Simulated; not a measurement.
Input:

Input:
```yaml
crystal:
  lattice:
    - [-2.525259519, 2.525259519, 2.525259519]
    - [2.525259519, -2.525259519, 2.525259519]
    - [2.525259519, 2.525259519, -2.525259519]
  atoms:
    - { symbol: Ba, position: [0.0, 0.0, 0.0] }
kpoints:
  mp_grid: { grid: [11, 11, 11] }
hamiltonian:
  xc: r2scan
  dispersion: d4
  pseudopotentials: { paw: { folder: ./paw }, kind: paw }
scf:
  occupations: { method: gaussian, width: 0.1 }
relax:
  f_tol: 0.01
  max_steps: 60
  cell: { stress_tol: 0.004 }
output: { eigenvalues: true }
```

Output (shortened):

```
Pseudopotential: Ba, paw, valence charge 10
Functional definition: r2SCAN
Crystal: 1 atoms, lattice volume = 64.414 Å³
Basis set: ecut = 500 eV, 1601 PW (Γ), exchange–correlation on 128×128×128 points (64 copies of the dense FFT grid, shifted against one another)
Bands: 9, of which v1, the nominal top of the filled ones, is band 5 counted from 1 (4 counted from 0)
Symmetry: 48 space group operations
Space group: Im-3m (ITA 229), of the structure as read, at distance tolerance 4.0e-5 Å
k-points: 56 of 1331
iter 1 solved again at ethr=2.19e-4 eV; its pass at ethr=3.10e-3 eV (dr2=2.19e-2 eV) is discarded
SCF iter   1: F=—  HF=-5964.569733 eV  |F-HF|=—  |Δ(HF+E_count)|=         —  Δρ=6.59e-3  dr2=2.19e-2  dr2_τ=8.25e-4  ethr=2.19e-4  ⟨swp⟩=1.0  Hψ=5702  notcnv=0
preconditioner: auto → Kerker (q_TF=auto, 2.000 Å⁻¹)
SCF iter   2: F=—  HF=-5964.633691 eV  |F-HF|=—  |Δ(HF+E_count)|=   6.40e-2  Δρ=4.19e-3  dr2=1.06e-2  dr2_τ=2.25e-4  ethr=2.19e-4  ⟨swp⟩=2.0  Hψ=943  notcnv=0
preconditioner: auto → none
SCF iter   3: F=—  HF=-5964.643639 eV  |F-HF|=—  |Δ(HF+E_count)|=   9.95e-3  Δρ=2.48e-4  dr2=2.08e-5  dr2_τ=7.07e-6  ethr=1.06e-4  ⟨swp⟩=2.1  Hψ=945  notcnv=0
SCF iter   4: F=—  HF=-5964.643937 eV  |F-HF|=—  |Δ(HF+E_count)|=   2.98e-4  Δρ=8.91e-5  dr2=5.57e-6  dr2_τ=3.71e-7  ethr=2.08e-7  ⟨swp⟩=2.0  Hψ=793  notcnv=0
SCF iter   5: F=—  HF=-5964.643948 eV  |F-HF|=—  |Δ(HF+E_count)|=   1.08e-5  Δρ=1.87e-5  dr2=2.60e-7  dr2_τ=9.72e-9  ethr=5.57e-8  ⟨swp⟩=2.0  Hψ=733  notcnv=0
SCF iter   6: F=-5964.643949 eV  HF=-5964.643949 eV  |F-HF|=7.07e-9  |Δ(HF+E_count)|=   5.70e-7  Δρ=2.57e-6  dr2=4.27e-9  dr2_τ=9.44e-11  ethr=1.00e-9  ⟨swp⟩=7.0  Hψ=3210  notcnv=0
SCF 1 converged in 6 iterations: F = -5964.643949 eV  dr2 = 4.27e-9
relax step   1: F+E_penalty+E_count = -5964.64394884 eV  Δ(F+E_penalty+E_count) = +0.000e0 eV  max|allowed force component| = 0.000e0 eV/Å  Δτ_max = 0.0000 Å  P = -0.004 GPa  Ω = 64.414 Å³  (6 SCF iters, dr2 threshold 1.00e-7 eV, accepted)
Crystal: 1 atoms, lattice volume = 64.406 Å³
iter 1 solved again at ethr=8.00e-11 eV; its pass at ethr=3.10e-3 eV (dr2=8.00e-9 eV) is discarded
SCF iter   1: F=—  HF=-5964.643949 eV  |F-HF|=—  |Δ(HF+E_count)|=         —  Δρ=3.99e-6  dr2=8.80e-9  dr2_τ=1.12e-8  ethr=8.00e-11  ⟨swp⟩=2.7  Hψ=5257  notcnv=0
preconditioner: auto → none
SCF iter   2: F=—  HF=-5964.643949 eV  |F-HF|=—  |Δ(HF+E_count)|=   1.50e-7  Δρ=1.45e-6  dr2=1.14e-9  dr2_τ=6.75e-11  ethr=8.00e-11  ⟨swp⟩=2.0  Hψ=793  notcnv=0
SCF iter   3: F=—  HF=-5964.643949 eV  |F-HF|=—  |Δ(HF+E_count)|=   1.98e-9  Δρ=5.49e-7  dr2=1.72e-10  dr2_τ=1.21e-11  ethr=1.14e-11  ⟨swp⟩=2.0  Hψ=731  notcnv=0
SCF iter   4: F=-5964.643949 eV  HF=-5964.643949 eV  |F-HF|=1.36e-11  |Δ(HF+E_count)|=  2.44e-10  Δρ=1.54e-7  dr2=1.63e-11  dr2_τ=8.55e-13  ethr=1.00e-12  ⟨swp⟩=4.9  Hψ=1631  notcnv=0
SCF 2 converged in 4 iterations: F = -5964.643949 eV  dr2 = 1.63e-11
relax step   2: F+E_penalty+E_count = -5964.64394919 eV  Δ(F+E_penalty+E_count) = -3.458e-7 eV  max|allowed force component| = 0.000e0 eV/Å  Δτ_max = 0.0000 Å  P = -0.003 GPa  Ω = 64.406 Å³  energy of the carried Pulay correction = +1.756e-7 eV  (4 SCF iters, …
Crystal: 1 atoms, lattice volume = 64.406 Å³
iter 1 solved again at ethr=2.27e-8 eV; its pass at ethr=3.10e-3 eV (dr2=2.27e-6 eV) is discarded
SCF iter   1: F=—  HF=-5964.643949 eV  |F-HF|=—  |Δ(HF+E_count)|=         —  Δρ=1.08e-7  dr2=3.68e-12  dr2_τ=1.47e-12  ethr=2.27e-8  ⟨swp⟩=3.5  Hψ=6506  notcnv=0
preconditioner: auto → none
SCF iter   2: F=—  HF=-5964.643949 eV  |F-HF|=—  |Δ(HF+E_count)|=   8.74e-8  Δρ=1.29e-7  dr2=1.16e-11  dr2_τ=1.74e-12  ethr=3.68e-14 (applied; sched 1.00e-12)  ⟨swp⟩=4.2  Hψ=1308  notcnv=0
SCF iter   3: F=—  HF=-5964.643949 eV  |F-HF|=—  |Δ(HF+E_count)|=  5.46e-12  Δρ=8.04e-8  dr2=3.98e-12  dr2_τ=3.56e-13  ethr=1.16e-13 (applied; sched 1.00e-12)  ⟨swp⟩=1.8  Hψ=556  notcnv=0
SCF iter   4: F=-5964.643949 eV  HF=-5964.643949 eV  |F-HF|=9.09e-13  |Δ(HF+E_count)|=  9.09e-13  Δρ=7.82e-9  dr2=3.90e-14  dr2_τ=1.95e-14  ethr=1.00e-12  ⟨swp⟩=4.4  Hψ=2652  notcnv=0
SCF 3 converged in 4 iterations: F = -5964.643949 eV  dr2 = 3.90e-14
relax step   3: F+E_penalty+E_count = -5964.64394919 eV  Δ(F+E_penalty+E_count) = -3.638e-12 eV  max|allowed force component| = 0.000e0 eV/Å  Δτ_max = 0.0000 Å  P = -0.003 GPa  Ω = 64.406 Å³  stress off target by 3.04e-3 GPa  SCF on the basis re-selected at …
basis re-selected at this cell: Δ(F+E_penalty+E_count) = -3.638e-12 eV, ΔP =  0.000 GPa vs the last step
SCF converged after 4 iterations
Stability not checked: this state was not tested for a lower state beside it, because too few of the mixer's solves of this state at the end of the SCF gave a …
Free energy (F): -5964.643949 eV
Harris-Foulkes:  -5964.643949 eV  (|F-HF|=9.09e-13)
Internal energy: -5964.639240 eV  (E = F + TS)
E sigma→0 (E₀):  -5964.641595 eV
Entropy (-TS):   -0.004709 eV (-4.709 meV/atom)
Fermi energy:    5.738900 eV
--- Per-component energies (eV) ---
  E_band       = -91.811543
  E_kinetic    = 156.610976
  E_local      = -407.655548  (includes V_loc(G=0)·N_el)
  E_nonlocal   = 91.951529
  E_hartree    = 119.120495
  E_xc         = -181.124229
  E_vxc        = -135.594894  (∫ρ·V_xc dr)
  E_paw        = -5224.752675  (= ΣΔE_a)
  E_vpaw       = -42.260173  (= ΣTr[D̂ρ^β])
  E_aug_tail   = -0.000002  (compensation charges beyond the density's cutoff)
  E_vtau       = 6.895582  (kinetic-family band-sum trace: ∫τ·v_τ [+ j·A + Jᵃ·Aᵃ] dr)
  E_ewald      = -518.815324
  E_disp       = -0.044881  (pairwise vdW)
  E_core_change = 0.070419  (= ΣΔE_core)
  E_smearing   = -0.004709  (= −TS)
  E_closure    =  0.000000  (closes the sum)
  Σ components = -5964.643949   (vs F -5964.643949, Δ=0.00e0)
  [band-id]    e_kinetic+e_local+e_nonlocal+2·e_hartree+e_vxc+e_vpaw+e_augmentation_tail+e_vtau = -91.811540   (vs E_band -91.811543, Δ=3.27e-6)
--- Forces (eV/Å), atoms counted from 1 ---
  atom   1  Ba     0.00000000     0.00000000     0.00000000
  max |Σ_I F_I| component: 0.0 eV/Å
--- Stress (GPa, compression-positive) ---
       -0.003037       0.000000       0.000000
        0.000000      -0.003037       0.000000
        0.000000       0.000000      -0.003037
  P = ⅓ Tr σ = -0.0030 GPa (-0.030 kbar)
--- Band table (eV; the first three rows and the last of 56) ---
  k-point 0: bands = ["-24.1711", "-8.7300", "-8.7300", "-8.7300", "2.9046", "7.8695", "7.8695", "7.8695", "9.1917"]
  k-point 1: bands = ["-24.1677", "-8.7676", "-8.7412", "-8.7304", "3.0622", "7.7242", "7.7677", "8.0189", "8.9519"]
  k-point 2: bands = ["-24.1586", "-8.8664", "-8.7710", "-8.7313", "3.5001", "7.3671", "7.3992", "8.4570", "8.8392"]
  k-point 55: bands = ["-24.0985", "-9.0308", "-9.0235", "-9.0235", "5.2150", "5.2196", "9.6106", "9.6106", "9.8570"]
--- Relaxed structure (2 steps of the walk, 2 accepted, 1 SCFs on fresh bases) ---
  F+E_penalty+E_count = -5964.64394919 eV   max|allowed force component| = 0.000e0 eV/Å   (the final SCF, on the basis selected at the relaxed cell)
  cell:  # Å, volume = 64.4061 Å³
    - [-2.5251601607252105, 2.5251601607252105, 2.5251601607252105]
    - [2.5251601607252105, -2.5251601607252105, 2.5251601607252105]
    - [2.5251601607252105, 2.5251601607252105, -2.5251601607252105]
  atoms:
    - { symbol: Ba, position: [0.0, 0.0, 0.0] }
```

Cost: about 15 core-seconds (a rough figure) on shared cores.

The cell was relaxed with r²SCAN+D4 under the symmetry of its start. The pairwise dispersion correction was not fitted to metals. Spin–orbit coupling is left out wherever it is not named.

Potentials: the earlier of the program's two PAW sets. The files were generated under PBE; for other functionals the program regenerates the frozen cores, and for LDA and PBEsol the local potential too.

The program is a plane-wave DFT code.
